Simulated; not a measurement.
Relaxed-ion elastic tensor of CeO$_{2}$ (fluorite, Fm-3m) in GPa (Voigt order), LDA (plane waves, PAW); density 7.43 g/cm³, 12.82 Å³ per atom.

|  | 1 | 2 | 3 | 4 | 5 | 6 |
|---|---|---|---|---|---|---|
| 1 | 377 | 121 | 121 | 0.0 | 0.0 | 0.0 |
| 2 | 121 | 377 | 121 | 0.0 | 0.0 | 0.0 |
| 3 | 121 | 121 | 377 | 0.0 | 0.0 | 0.0 |
| 4 | 0.0 | 0.0 | 0.0 | 67.9 | 0.0 | 0.0 |
| 5 | 0.0 | 0.0 | 0.0 | 0.0 | 67.9 | 0.0 |
| 6 | 0.0 | 0.0 | 0.0 | 0.0 | 0.0 | 67.9 |

Question: Is the crystal mechanically stable?

Answer: Yes: the smallest eigenvalue of C is 67.9 GPa.

Question: Work out the Voigt, Reuss and Hill averages.

Answer: K_V = 206, K_R = 206, K_H = 206; G_V = 92.1, G_R = 83.7, G_H = 87.9 GPa.

Question: Give Young's modulus, Poisson's ratio, Pugh's ratio and the universal anisotropy index.

Answer: E = 9KG/(3K + G) = 231 GPa; ν = 0.31; K/G = 2.35 (above the Pugh limit of 1.75, but that rule was drawn from metals, and ceria is a brittle ceramic); A_U = 5G_V/G_R + K_V/K_R − 6 = 0.50.

Question: Estimate the sound speeds and the Debye temperature.

Answer: v_l = √((K + 4G/3)/ρ) = 6600 m/s, v_t = √(G/ρ) = 3440 m/s, mean 3850 m/s; Θ = (h/k)(3n/4πV)^(1/3) v_m = 490 K.

Question: Give the Zener ratio and Young's modulus along [100], [110] and [111].

Answer: A = 2C44/(C11 − C12) = 0.53; 1/E = S11 − 2(S11 − S12 − S44/2)Γ with Γ = 0, 1/4, 1/3 gives 319, 205, 184 GPa.

The cell was relaxed with LDA under the symmetry of its start; phonons on a q-mesh show no instability. The run is not spin-polarised. The 4f shell is in the valence. No Hubbard U is applied. Spin–orbit coupling is left out wherever it is not named.

Potentials: the later of the program's two PAW sets.
